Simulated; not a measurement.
CoF2 (rutile, space group No. 136), PBE (plane waves, PAW). The conduction-band minimum lies at T, with 1 equivalent valley. Second derivatives d²E/dk² of the lowest band at one valley (eV·Å²), along Cartesian directions:

```
direction  d²E/dk²
---------  -------
[100]       0.7665
[010]       0.3047
[001]        1.397
[110]       0.5356
[101]        1.082
[011]       0.8510
```

**Question.** Find the principal effective masses, the density-of-states mass and the conductivity mass.

**Answer.** Off-diagonal terms follow from H_xy = H[110] − (H_xx + H_yy)/2, and m*/mₑ = 7.620 eV·Å² over each eigenvalue: 5.5, 9.9, 25. One valley's DOS mass (m₁m₂m₃)^(1/3) = 11, conductivity mass 3/(Σ 1/mᵢ) = 9.3 mₑ.

**Question.** What effective density of states Nc follows at 300 K for parabolic valleys?

**Answer.** Nc = 2.509e19 × 1 × (11)^(3/2) ≈ 9.2e20 cm⁻³.

Space group P4_2/mnm (rutile). The workflow started from an entry of the Crystallography Open Database (COD). Its standing as an ambient phase is unchecked. The PBE relaxation kept the symmetry of its start, as lowered by the spin order; its stability against distortions is not shown here. Magnetic state: antiferromagnetic, chosen from 5 collinear starts compared on coarse meshes (ties went to the first, and starts can fall back to one state), not a proven ground state. No Hubbard U is applied. Point labels and valley counts follow the cell and symmetry of the run, lower than the named group.

Potentials: the later of the program's two PAW sets.

Edges and masses are those of Kohn–Sham bands, whose gap is no quasiparticle gap.
